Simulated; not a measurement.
C:
```
C
1.0
    3.42943     0.00000     0.00000
    0.00000     3.42943     0.00000
    0.00000     0.00000    26.00000
C
4
Direct
  0.80106   0.50000   0.50000
  0.19894   0.50000   0.50000
  0.50000   0.80106   0.50000
  0.50000   0.19894   0.50000
```
The layer is periodic in x and y and isolated along z.

Relaxed with r²SCAN+D4.

Q: Tabulate the total density of states from r²SCAN+D4 in a plane-wave PAW code.

A: States/eV per cell of 4 atoms, means over 0.25 eV bins, energy of the bin centre from the Fermi level.

```csv
E (eV),total
-7.90,1.34
-7.65,1.73
-7.40,1.01
-7.15,0.93
-6.90,1.08
-6.65,1.44
-6.40,2.06
-6.15,1.72
-5.90,1.42
-5.65,1.35
-5.40,1.20
-5.15,1.45
-4.90,2.26
-4.65,1.77
-4.40,1.47
-4.15,1.30
-3.90,1.18
-3.65,0.76
-3.40,0.30
-3.15,0.25
-2.90,0.60
-2.65,1.23
-2.40,1.34
-2.15,0.83
-1.90,0.69
-1.65,0.60
-1.40,0.55
-1.15,0.51
-0.90,0.48
-0.65,0.46
-0.40,0.44
-0.15,0.42
0.10,0.41
0.35,0.40
0.60,0.40
0.85,0.39
1.10,0.39
1.35,0.38
1.60,0.38
1.85,0.35
2.10,0.31
2.35,0.33
2.60,0.35
2.85,0.37
3.10,0.41
3.35,0.44
3.60,0.48
3.85,0.57
4.10,0.85
4.35,1.35
4.60,0.76
```

Space group P4/mmm. The layer was typed in or built on a layer type; whether it exists free-standing was not checked. It is flat by the symmetry kept. The cell was relaxed with r²SCAN+D4 under the symmetry of its start; whether a distortion lowers the energy is not shown.

Potentials: the later of the program's two PAW sets.
